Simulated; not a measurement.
A generated cell, not matched to a known phase here, of Si₂Se: I4/mmm (No. 139), tI6; a = b = 3.502 Å, c = 9.873 Å, α = β = γ = 90.00°; Se 2a (0.000, 0.000, 0.000); Si 4e (0.000, 0.000, 0.235). Calculation: PBEsol (plane waves to 420 eV, PAW, scalar-relativistic). Element references, the lowest calculated here: Se (P3₁21), Si (Fd-3m).

Total energies (eV/atom, σ → 0; comparable only within this code, potentials and settings):

| phase | E (eV/atom) |
|---|---|
| Si2Se (I4/mmm) | -2222.136 |
| Se (P3₁21) | -5424.207 |
| Si (Fd-3m) | -621.492 |

What is the formation energy of this I4/mmm form of Si2Se from the elements?

E_f = -2222.136 − [2 × (-621.492) + 1 × (-5424.207)] / 3 = 0.26 eV/atom (0.8 eV per formula unit).

A lower structure of this composition may exist.

Static energies, no anion corrections, no zero-point energy. Values are rounded to 0.01 eV/atom. Not shown to be the ambient phase of their composition (a lower form may be missing, and a cell relaxed within its start's symmetry can be a saddle point): Si2Se (I4/mmm). The compounds carry no spin polarisation.
